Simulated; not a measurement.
Relaxed-ion elastic tensor of ZnS in space group R3m (No. 160; Pearson symbol hR6) in GPa (Voigt order), DFT-PBE with PAW potentials; density 4.01 g/cm³, 20.18 Å³ per atom.

```
 117  51.0  38.6   3.9   0.0   0.0
51.0   117  38.6  -3.9   0.0   0.0
38.6  38.6   134   0.0   0.0   0.0
 3.9  -3.9   0.0  28.1   0.0   0.0
 0.0   0.0   0.0   0.0  28.1   3.9
 0.0   0.0   0.0   0.0   3.9  32.8
```

### Question
Is the crystal mechanically stable?

### Answer
Yes: the smallest eigenvalue of C is 25.9 GPa.

### Question
Work out the Voigt, Reuss and Hill averages.

### Answer
K_V = 69.3, K_R = 69.2, K_H = 69.3; G_V = 33.7, G_R = 32.1, G_H = 32.9 GPa.

### Question
Give Young's modulus, Poisson's ratio, Pugh's ratio and the universal anisotropy index.

### Answer
E = 9KG/(3K + G) = 85.2 GPa; ν = 0.29; K/G = 2.10 (ductile by the Pugh limit of 1.75); A_U = 5G_V/G_R + K_V/K_R − 6 = 0.25.

### Question
Estimate the sound speeds and the Debye temperature.

### Answer
v_l = √((K + 4G/3)/ρ) = 5310 m/s, v_t = √(G/ρ) = 2870 m/s, mean 3200 m/s; Θ = (h/k)(3n/4πV)^(1/3) v_m = 350 K.

### Question
Solve the Christoffel equation for the three sound speeds along x, y, z.

### Answer
Eigenvalues of C_ijkl n_j n_l equal ρv² (piezoelectric stiffening left out). In km/s, slowest first: x 2.54, 2.95, 5.39; y 2.64, 2.86, 5.40; z 2.65, 2.65, 5.78.

### Question
How much does each axis shrink under pressure?

### Answer
Linear compressibilities β_i = Σ_j S_ij (j = 1 to 3): x 4.9, y 4.9, z 4.6 per TPa.

The workflow started from a Materials Project entry (that database holds measured and hypothetical structures alike); the Crystallography Open Database files this formula in space group No. 160, but the cells were not matched. It is not the phase usual at ambient conditions (space group No. 186, 216). Symmetry was held in the PBE relaxation; of distortions, only those at the zone centre were tested.

Potentials: the later of the program's two PAW sets.
